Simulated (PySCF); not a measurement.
A molecule has these computed properties:

| Property | Result |
|---|---|
| highest occupied level (B3LYP/def2-TZVPD, PySCF; gas phase, geometry PBE0-D3(BJ)/def2-TZVPD) | -16.97 eV |
| highest occupied level (CAM-B3LYP/def2-TZVPD, PySCF; gas phase, geometry PBE0-D3(BJ)/def2-TZVPD) | -18.65 eV |
| orbital gap (CAM-B3LYP/def2-TZVPD, PySCF; gas phase, geometry PBE0-D3(BJ)/def2-TZVPD) | 9.75 eV |
| mean static polarisability (CAM-B3LYP/def2-TZVPD, PySCF; gas phase, geometry PBE0-D3(BJ)/def2-TZVPD) | 21.6 bohr³ |
| mean static polarisability (PBE/def2-TZVPD, PySCF; gas phase, geometry PBE0-D3(BJ)/def2-TZVPD) | 22.6 bohr³ |
| orbital gap (PBE/def2-TZVPD, PySCF; gas phase, geometry PBE0-D3(BJ)/def2-TZVPD) | 4.85 eV |
| highest occupied level (PBE/def2-TZVPD, PySCF; gas phase, geometry PBE0-D3(BJ)/def2-TZVPD) | -15.84 eV |
| orbital gap (B3LYP/def2-TZVPD, PySCF; gas phase, geometry PBE0-D3(BJ)/def2-TZVPD) | 6.64 eV |
| mean static polarisability (B3LYP/def2-TZVPD, PySCF; gas phase, geometry PBE0-D3(BJ)/def2-TZVPD) | 22.0 bohr³ |

Which substance is it?
A) H4O2Si (SMILES O[SiH2]O)
B) HOSi+ (SMILES O=[SiH+])
C) HFSi (SMILES F[SiH])
D) H3HfO3+ (SMILES [OH][Hf+]([OH])[OH])

B, HOSi+ (SMILES O=[SiH+]), a cation, whose positive charge pulls its levels down. The others differ: HFSi (SMILES F[SiH]) has highest occupied level -6.86 eV (B3LYP/def2-TZVPD, PySCF; gas phase, geometry r2SCAN-D4/def2-TZVPD) and orbital gap 3.94 eV (B3LYP/def2-TZVPD, PySCF; gas phase, geometry r2SCAN-D4/def2-TZVPD); H4O2Si (SMILES O[SiH2]O) has highest occupied level -7.45 eV (PBE/def2-TZVPD, PySCF; gas phase, geometry r2SCAN-D4/def2-TZVP) and orbital gap 6.57 eV (PBE/def2-TZVPD, PySCF; gas phase, geometry r2SCAN-D4/def2-TZVP); H3HfO3+ (SMILES [OH][Hf+]([OH])[OH]) has highest occupied level -12.59 eV (PBE/def2-TZVPD, PySCF; gas phase, geometry r2SCAN-D4/def2-SVP) and orbital gap 4.04 eV (PBE/def2-TZVPD, PySCF; gas phase, geometry r2SCAN-D4/def2-SVP).
